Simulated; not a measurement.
A starting guess for TaGe$_{2}$:

```xyz
3
Lattice="4.4575 0.0000 0.0000 -2.2287 3.8603 0.0000 0.0000 0.0000 4.8264" Properties=species:S:1:pos:R:3 pbc="T T T"
Ta     0.0000     0.0000     0.0000
Ge     0.0000     2.5735     2.4132
Ge     2.2287     1.2868     2.4132
```

Task: What pressure does PBE (plane waves, PAW) find here?

Result: -13.3 GPa.

Task: Cell and atoms are relaxed under the start's symmetry. What changes?

Result: The volume shrinks by 37.3 % and the energy changes by -1444 meV/atom; space group P6/mmm. Structure at the end of this first relaxation, on a coarse k-mesh:
```xyz
3
Lattice="4.7010 0.0000 0.0000 -2.3505 4.0712 0.0000 0.0000 0.0000 2.7228" Properties=species:S:1:pos:R:3 pbc="T T T"
Ta     0.0000     0.0000     0.0000
Ge     0.0000     2.7141     1.3614
Ge     2.3505     1.3571     1.3614
```

A made-up cell: these elements were put on the sites of a structure type; neither database checked (COD, Materials Project) lists it. COD files the formula under space group No. 180, so this cell is another polymorph or a model. Its standing as an ambient phase is unchecked. Symmetry was held in the PBE relaxation; its stability against distortions is not shown here. The run is not spin-polarised. Spin–orbit coupling is left out wherever it is not named.

Potentials: the later of the program's two PAW sets.
